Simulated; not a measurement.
Total density of states per atom from r²SCAN in a plane-wave PAW code, in 0.25 eV bins, energy from the valence-band maximum:

(E (eV), states/eV/atom): (-7.87, 0.00); (-7.62, 0.00); (-7.37, 0.00); (-7.12, 0.00); (-6.87, 0.00); (-6.62, 0.00); (-6.37, 0.00); (-6.12, 0.00); (-5.87, 0.00); (-5.62, 0.00); (-5.37, 0.00); (-5.12, 0.00); (-4.87, 0.00); (-4.62, 0.01); (-4.37, 0.18); (-4.12, 0.61); (-3.87, 1.05); (-3.62, 2.59); (-3.37, 2.34); (-3.12, 7.50); (-2.87, 2.17); (-2.62, 1.35); (-2.37, 1.07); (-2.12, 0.75); (-1.87, 0.83); (-1.62, 0.95); (-1.37, 1.20); (-1.12, 1.33); (-0.87, 0.90); (-0.62, 0.46); (-0.37, 0.25); (-0.12, 0.07); (0.13, 0.00); (0.38, 0.00); (0.63, 0.00); (0.88, 0.00); (1.13, 0.00); (1.38, 0.00); (1.63, 0.00); (1.88, 0.00); (2.13, 0.00); (2.38, 0.00); (2.63, 0.00); (2.88, 0.00); (3.13, 0.06); (3.38, 0.67); (3.63, 0.98); (3.88, 5.11); (4.13, 5.13); (4.38, 0.10); (4.63, 0.39); (4.88, 0.48); (5.13, 0.71); (5.38, 0.57); (5.63, 0.79); (5.88, 0.85); (6.13, 0.98); (6.38, 0.97); (6.63, 0.89); (6.88, 1.02); (7.13, 1.12); (7.38, 1.29); (7.63, 0.66)

Q: Which of these materials gives this?
(A) Gd2SO2, P-3m1 (Gd on 2d, O on 2d, S on 1a)
(B) SrTiO3, cubic perovskite
(C) BAsO4, I-4 (B on 2d, As on 2a, O on 8g)
(D) In2Rh3S2, R-3m (In on 3a, In on 3b, Rh on 9d, S on 6c)

A: A, Gd2SO2, P-3m1 (Gd on 2d, O on 2d, S on 1a). Top 1 eV of the valence band: S 3p 61 %, O 2p 25 %, Gd 5d 7 %. Bottom 1 eV of the conduction band: Gd 4f 85 %, Gd 5d 10 %. Projections are on Löwdin-orthogonalised atomic valence shells; empty p or d shells of many metals are not among them.

The workflow started from an entry of the Crystallography Open Database (COD, 293 K). Whether it is the stable phase at ambient conditions was not checked. The r²SCAN relaxation kept the symmetry of its start; whether a distortion lowers the energy is not shown. The state shown is ferromagnetic and not the lowest found: of 2 collinear orders compared on coarse meshes, the antiferromagnetic one came out slightly lower in energy, with a wider gap (3.32 eV against 2.97 eV). The 4f shell is in the valence, and the state reached may lie above the lowest one. Other orbital occupations within this spin state were not tried. No Hubbard U is applied. Scalar-relativistic: spin–orbit coupling is off unless named, which matters more the heavier the elements.

Potentials: the later of the program's two PAW sets.
